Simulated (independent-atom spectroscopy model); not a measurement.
## Angle-resolved photoemission from 0.51 nm ZnO on Si

Calculated: angle-resolved photoelectron peak ratio of a uniform film on a substrate, with effective attenuation lengths from TPP-2M inelastic mean free paths (nominal band gaps) corrected for elastic scattering by the single-scattering albedo, Dirac-Hartree-Slater cross sections, magic-angle geometry in the dipole approximation. Angles are from the surface normal. Film ZnO (5 g/cm³) on Si (2.33 g/cm³), photon energy 5414.7 eV, peaks Zn 2s (film) and Si 1s (substrate).

Attenuation lengths: 6.01 nm for the film peak in the film, 5.20 nm for the substrate peak in the film and 6.42 nm in the substrate.

The ratio is R = R∞·[1 − exp(−d/(L_f cos θ))]/exp(−d/(L_s cos θ)), with L_f and L_s the first two lengths and R∞ = 0.5551 the ratio of the bulk signals, which holds the third.

```tsv
emission angle (°)	film/substrate ratio
0	0.0498
10	0.0506
20	0.0532
30	0.0580
40	0.0661
45	0.0721
50	0.0800
55	0.0906
```
